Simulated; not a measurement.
ZnGa2Te4:
```yaml
crystal:
  lattice:
    - [-3.00868, 3.00868, 5.95061]
    - [3.00868, -3.00868, 5.95061]
    - [3.00868, 3.00868, -5.95061]
  atoms:
    - { symbol: Zn, position: [0.00000, 0.00000, 0.00000] }
    - { symbol: Ga, position: [0.50000, 0.50000, 0.00000] }
    - { symbol: Ga, position: [0.25000, 0.75000, 0.50000] }
    - { symbol: Te, position: [0.39753, 0.89437, 0.02685] }
    - { symbol: Te, position: [0.10563, 0.13249, 0.50317] }
    - { symbol: Te, position: [0.86751, 0.37068, 0.97315] }
    - { symbol: Te, position: [0.62932, 0.60247, 0.49683] }
```

Relaxed with r²SCAN. Special points in fractions of this cell's reciprocal vectors: Γ (0.000, 0.000, 0.000); X (0.000, 0.000, 0.500); P (0.250, 0.250, 0.250); N (0.000, 0.500, 0.000); M (0.500, 0.500, -0.500); S (0.314, 0.686, -0.314); S0 (-0.314, 0.314, 0.314); R (-0.128, 0.128, 0.500); G (0.500, 0.500, -0.128).

Problem. List the band energies nearest the valence-band maximum at these points for r²SCAN in a plane-wave PAW code.

Solution. In eV from the valence-band maximum; about four levels below and three above (degenerate sets whole), none deeper than 8.9 eV; points with the same levels are listed once.

```tsv
k	below	above
Γ	-2.06 -2.06 -0.06 0.00 0.00	1.56 2.07 2.49
X	-1.16 -0.65 -0.65 -0.45	1.49 1.78 3.17
P	-1.13 -1.13 -0.63 -0.60	2.07 2.09 2.81
N	-1.89 -1.44 -1.15 -0.63	2.65 2.92 3.58
M	-1.57 -1.57 -0.96 -0.96	1.49 1.56 2.48 2.48
S	-1.77 -1.57 -0.86 -0.60	1.98 2.83 3.21
R	-1.24 -0.87 -0.73 -0.66	1.81 2.09 3.58
```

Space group I-4. The workflow started from a Materials Project entry (that database holds measured and hypothetical structures alike); the Crystallography Open Database copy checked does not list it. Its standing as an ambient phase is unchecked. Symmetry was held in the r²SCAN relaxation; its stability against distortions is not shown here. Spin–orbit coupling is left out wherever it is not named.

Potentials: the later of the program's two PAW sets.
